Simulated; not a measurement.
Problem. SiO2 in space group Fd-3m (No. 227; Si on 8a, O on 16c) is relaxed with PBE in a plane-wave PAW code. What lattice parameters of the conventional cell result?

Solution. a = 7.461 Å.

Problem. Is it a metal or does it have a gap at this level?

Solution. A gap of 5.37 eV.

This is a known high-temperature phase of the composition, computed here at zero pressure and temperature. The cell was relaxed with PBE under the symmetry of its start. At this level the phase is dynamically unstable (imaginary phonons).

Potentials: the later of the program's two PAW sets.
